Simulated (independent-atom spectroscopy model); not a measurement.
**X-ray reflectivity of Fe / ZnO / BaTiO₃ / SrTiO₃**

Simulated: specular X-ray reflectivity by Parratt recursion with Névot-Croce roughness and Henke factors; no beam divergence or background; θ is the grazing angle of incidence, not 2θ. Photon energy 8047.8 eV; layers from the top.

```csv
layer,density (g/cm³),thickness (nm),roughness of its top (nm)
Fe,6.8,16.5,0.39
ZnO,4.89,50.7,0.46
BaTiO₃,5.12,6.76,0.27
SrTiO₃,5.12,substrate,0.23
```

| θ (°) | log₁₀ R |
| --- | --- |
| 0.06 | -0.02 |
| 0.07 | -0.02 |
| 0.08 | -0.03 |
| 0.09 | -0.03 |
| 0.1 | -0.03 |
| 0.11 | -0.04 |
| 0.12 | -0.04 |
| 0.13 | -0.04 |
| 0.14 | -0.05 |
| 0.15 | -0.05 |
| 0.16 | -0.06 |
| 0.17 | -0.06 |
| 0.18 | -0.07 |
| 0.19 | -0.07 |
| 0.2 | -0.08 |
| 0.21 | -0.08 |
| 0.22 | -0.09 |
| 0.23 | -0.09 |
| 0.24 | -0.10 |
| 0.25 | -0.11 |
| 0.26 | -0.12 |
| 0.27 | -0.13 |
| 0.28 | -0.14 |
| 0.29 | -0.16 |
| 0.3 | -0.18 |
| 0.31 | -0.21 |
| 0.32 | -0.23 |
| 0.33 | -0.27 |
| 0.34 | -0.31 |
| 0.35 | -0.35 |
| 0.36 | -0.42 |
| 0.37 | -0.49 |
| 0.38 | -0.56 |
| 0.39 | -0.66 |
| 0.4 | -0.80 |
| 0.41 | -0.94 |
| 0.42 | -1.04 |
| 0.43 | -1.18 |
| 0.44 | -1.37 |
| 0.45 | -1.49 |
| 0.46 | -1.46 |
| 0.47 | -1.46 |
| 0.48 | -1.51 |
| 0.49 | -1.55 |
| 0.5 | -1.50 |
| 0.51 | -1.44 |
| 0.52 | -1.45 |
| 0.53 | -1.52 |
| 0.54 | -1.60 |
| 0.55 | -1.61 |
| 0.56 | -1.61 |
| 0.57 | -1.65 |
| 0.58 | -1.76 |
| 0.59 | -1.91 |
| 0.6 | -2.01 |
| 0.61 | -2.04 |
| 0.62 | -2.08 |
| 0.63 | -2.19 |
| 0.64 | -2.35 |
| 0.65 | -2.44 |

The reflectivity stays below one half from 0.34° on. Away from its ends the grid shows 2 minima deeper than 0.02 in log₁₀ R, and log₁₀ R is -2.4 at 0.65°.
